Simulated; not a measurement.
K$_{2}$S (anti-fluorite)

```
K2S
1.0
    0.00000     3.70316     3.70316
    3.70316     0.00000     3.70316
    3.70316     3.70316     0.00000
K S
2 1
Direct
  0.75000   0.75000   0.75000
  0.25000   0.25000   0.25000
  0.00000   0.00000   0.00000
```

This relaxed cell (volume V₀) is scaled evenly in all directions, its shape held. Symmetry pins the atoms to their sites.

These are r2SCAN (plane waves to 500 eV, PAW, scalar-relativistic) values and carry that method's errors. k mesh 8×8×8 (Γ-centred), Fermi-Dirac smearing 0.05 eV. E stands for the smeared free energy. Stress and pressure are positive under compression. K2S was relaxed with its symmetry unable to fall. The zero of ΔE is the relaxed starting cell.

```json
[
 {"V (Å³/atom)": "30.470", "ΔE (meV/atom)": "25.8"},
 {"V (Å³/atom)": "31.147", "ΔE (meV/atom)": "withheld"},
 {"V (Å³/atom)": "31.824", "ΔE (meV/atom)": "8.6"},
 {"V (Å³/atom)": "32.501", "ΔE (meV/atom)": "3.7"},
 {"V (Å³/atom)": "33.178", "ΔE (meV/atom)": "0.9"},
 {"V (Å³/atom)": "33.855", "ΔE (meV/atom)": "0.0"},
 {"V (Å³/atom)": "34.532", "ΔE (meV/atom)": "0.8"},
 {"V (Å³/atom)": "35.209", "ΔE (meV/atom)": "3.2"},
 {"V (Å³/atom)": "35.887", "ΔE (meV/atom)": "6.9"},
 {"V (Å³/atom)": "36.564", "ΔE (meV/atom)": "11.9"},
 {"V (Å³/atom)": "37.241", "ΔE (meV/atom)": "18.0"}
]
```

Q: Fit a third-order Birch-Murnaghan form (E₀, V₀, B₀, B₀′ free) to the given rows and predict ΔE at V = 31.147.

A: Least squares on the 10 given rows: ΔE = E₀ + (9V₀B₀/16)·y²·[2 + (B₀′ − 4)y], y = (V₀/V)^(2/3) − 1, with V₀ = 33.858 Å³/atom, B₀ = 20.21 GPa (160.2 GPa = 1 eV/Å³; the term in eV is multiplied by 1000), B₀′ = 4.34, E₀ = 0.00 meV/atom; root-mean-square residual 0.01 meV/atom. At 31.147 the fit gives 15.9 meV/atom; the calculation gives 15.9 meV/atom, the same to the digits shown. For the pressure the fit gives 2.02 GPa against the computed 2.02 GPa.

(A scan under strain: stresses follow from slopes of the energy per volume, elastic moduli from its curvatures.)
